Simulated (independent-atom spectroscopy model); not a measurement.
# Photoelectron survey of WBr₄

Material: WBr₄, density 5.763 g/cm³ (from a DFT-relaxed cell). Simulated survey. Each area is atoms × Dirac-Hartree-Slater cross section × dipole angular factor (unpolarised light) × TPP-2M mean free path, with flat transmission and tabulated elemental binding energies, so there are no chemical shifts. The TPP-2M gap parameter is set to 0, which shortens the paths if the solid is an insulator. At this photon energy non-dipole terms are ignored and TPP-2M is extrapolated. Listed are full shells bound by more than 14 eV, with kinetic energy above 150 eV and area above 1 % of the strongest (a doublet is listed only if both partners pass the cuts on binding and kinetic energy, and then whole if its stronger partner passes 1 %); Auger lines and the 2s levels of N, O and F are left out, and shallow levels are bands in real solids.

Conditions: photon energy 5414.7 eV, 90° between source and analyser.

Peaks as binding energy (eV) (assignment, relative intensity): 27.0 (Br 4s, 2.3), 31.4 (W 4f7/2, 1.6), 33.6 (W 4f5/2, 1.3), 36.8 (W 5p3/2, 2.8), 45.3 (W 5p1/2, 1.6), 69.0 (Br 3d5/2, 1.9), 70.0 (Br 3d3/2, 1.3), 75.6 (W 5s, 1.7), 182.0 (Br 3p3/2, 16.6), 189.0 (Br 3p1/2, 9.0), 243.5 (W 4d5/2, 14.0), 255.9 (W 4d3/2, 10.6), 257.0 (Br 3s, 19.1), 423.6 (W 4p3/2, 17.8), 490.4 (W 4p1/2, 9.5), 594.1 (W 4s, 8.2), 1550.0 (Br 2p3/2, 100.0), 1596.0 (Br 2p1/2, 53.8), 1782.0 (Br 2s, 87.4), 1809.0 (W 3d5/2, 58.9), 1872.0 (W 3d3/2, 43.3), 2281.0 (W 3p3/2, 52.9), 2575.0 (W 3p1/2, 25.0), 2820.0 (W 3s, 17.7).

Question: How do the shares of the listed intensity compare with the atomic fractions?

Answer: Br: 52.2 % of the intensity, 80.0 % of the atoms; W: 47.8 % of the intensity, 20.0 % of the atoms. Subshell cross sections and mean free paths differ from peak to peak.
